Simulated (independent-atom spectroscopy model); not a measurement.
ErMoBrO₄: electron backscattering and penetration

Material: ErMoBrO₄, density 5.407 g/cm³ (from a DFT-relaxed cell). Monte Carlo simulation with 6000 electron tracks, free-atom Dirac elastic cross sections and the Joy-Luo stopping power; no straggling, secondaries or channelling.

Beam tilt 0° from the normal.

```tsv
beam (keV)	backscatter coefficient	mean exit energy / beam energy	depth holding 99 % of tracks (nm)	median deposition depth (nm)	radius holding 90 % of exits (nm)
2	0.33	0.70	54	16	25
5	0.35	0.71	200	60	95
30	0.37	0.72	3400	1000	1800
```

Run: 0.94 s of CPU time on 1 thread of Intel(R) Xeon(R) Processor @ 2.60GHz (shared host), peak memory 0.87 GiB.
